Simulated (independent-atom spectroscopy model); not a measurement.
## ZrCo₃B₂: ion backscattering

Material: ZrCo₃B₂, density 7.717 g/cm³ (from a cell in the Crystallography Open Database). Calculated for a thin film: kinematic factor at the mean atomic weight, Rutherford cross section in the laboratory frame with L'Ecuyer screening, area = atoms × cross section. Energy loss, isotope splitting and nuclear resonances are left out, resolution is ideal, and atoms about as light as the ion give no peak.

Conditions: 2.3 MeV ⁴He ions, scattering angle 170°.

| energy (keV) | assignment | relative intensity | kinematic factor | cross section (b/sr) |
| --- | --- | --- | --- | --- |
| 491 | B | 1.7 | 0.2136 | 0.0186 |
| 1756 | Co | 100.0 | 0.7634 | 0.716 |
| 1932 | Zr | 73.4 | 0.8401 | 1.58 |

Task: How do the shares of the listed intensity compare with the atomic fractions?

Result: Co: 57.1 % of the intensity, 50.0 % of the atoms; Zr: 41.9 % of the intensity, 16.7 % of the atoms; B: 1.0 % of the intensity, 33.3 % of the atoms. The Rutherford cross section grows roughly as Z².
